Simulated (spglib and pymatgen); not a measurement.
## TaRu in P4/mmm

Space group P4/mmm (No. 123); a = b = 3.041 Å, c = 3.410 Å, α = β = γ = 90.00°

```json
[
 {"atom": "Ta", "site": "1d", "symmetry": "4/mmm", "x": "0.5000", "y": "0.5000", "z": "0.5000"},
 {"atom": "Ru", "site": "1a", "symmetry": "4/mmm", "x": "0.0000", "y": "0.0000", "z": "0.0000"}
]
```

In a 2×2×2 supercell of the conventional cell, repeated periodically, the Ta atom at (0.5000, 0.5000, 0.5000) of the first cell is removed; no atom relaxes.

Task: What space group results, and how do the sites split?

Result: Tetragonal, point group 4/mmm (order 16, from 16), Pearson symbol tP15. (No energy is implied.) Sites in one of the equivalent settings:

Space group P4/mmm (No. 123); a = b = 6.0819 Å, c = 6.8197 Å, α = β = γ = 90.00°

```
atom  site  symmetry       x       y       z
----  ----  --------  ------  ------  ------
Ta      1b     4/mmm  0.0000  0.0000  0.5000
Ta      2f      mmm.  0.0000  0.5000  0.0000
Ta      2e      mmm.  0.0000  0.5000  0.5000
Ta      1c     4/mmm  0.5000  0.5000  0.0000
Ta      1d     4/mmm  0.5000  0.5000  0.5000
Ru      8r       ..m  0.2500  0.2500  0.2500
```

Coordinates from mp-1601 of the Materials Project (computed, not measured). Worked out with spglib and pymatgen to 0.01 Å.
